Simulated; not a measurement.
# Metals for microwave surfaces, plasmonics and heat sinking

Surface loss at microwave frequencies, Drude damping in the near infrared and electronic heat conduction all follow from the resistivity and the plasma energy of a metal.

The yardstick is fcc Al. Frequency 100 GHz, photon energy 1.0 eV, T = 300 K, Lorenz number 2.44×10⁻⁸ WΩ/K². All rows are cubic metals, run without spin polarisation.

Data:

Levels of theory: resistivity, plasma energy, N(E_F): PBEsol, Boltzmann equation with harmonic phonons, 300 K, mean over directions.

Model: R_s = √(πfμ₀ρ) = 6.283 mΩ × √(f ρ); ħγ = ħε₀ω_p²ρ = 0.1345 meV × (ħω_p)² ρ; quality = ω/γ; κ_e = L₀T/ρ = 732/ρ.

```csv
crystal,ρ (μΩ·cm),ħω_p (eV),N(E_F) (states/eV/atom),surface resistance (mΩ),damping ħγ (meV),Drude quality,electronic κ (W/(m·K))
"HfW2 (Fd-3m, cF24)",11,4.7,0.41,210,32.7,31,67
"fcc Al, reference",2.3,12.4,0.40,95,47.6,21,320
bcc W,5.1,7.9,0.44,140,42.8,23,140
bcc Ta,13,9.0,1.26,230,142,7.0,56
bcc Li,11,6.6,0.46,210,64.4,16,67
"ZrW2 (Fd-3m, cF24)",12,4.7,0.44,220,35.7,28,61
```

Not checked to be the ambient phase: HfW2 (Fd-3m, cF24); ZrW2 (Fd-3m, cF24). Spin–orbit coupling is left out unless named.

Worked example:

The steps for bcc W:

R_s = 6.283 × √(100 × 5.1) = 140 mΩ; ħγ = 0.1345 × 7.9² × 5.1 = 42.8 meV; Drude quality: 1000/42.8 = 23; κ_e = 732/5.1 = 140 W/(m·K).

Result:

In order of Drude quality, highest first: HfW2 (Fd-3m, cF24) (31 ± 5.8) ≈ ZrW2 (Fd-3m, cF24) (28 ± 5.3) ≈ bcc W (23 ± 4.4) ≈ fcc Al (21 ± 3.9), bcc Li (16 ± 2.9), bcc Ta (7.0 ± 1.3). The ± follows from allowances picked for this note (resistivity 12 %, plasma energy 4 %, 12 % for the model), carried to first order and added in quadrature; ≈ joins neighbours closer than their two ± added in quadrature. At the edge of that rule, so that a last digit could turn the call: fcc Al and bcc Li; fcc Al and ZrW2 (Fd-3m, cF24). 2 of the 5 others clearly beat the reference on this figure.

Caveats:

Only phonon scattering is included, so films lose more. Interband absorption, often the larger optical loss, is outside the Drude quality. Resistivities move by up to 12 % from half the mesh. The rows are a sample of cubic metals; oxides, V to Ni (no spin in these runs) and Tl, Pb, Bi were not drawn. Limits of the draw: cubic metals without O, V to Ni, Tl, Pb or Bi. As a rule kept out of such tables: 4f compounds, open-shell compounds run without a Hubbard term, cells found unstable in the tests at hand, cells close to a higher symmetry, and runs set to a pressure or over 12 % in volume from the crystal's fullest run.
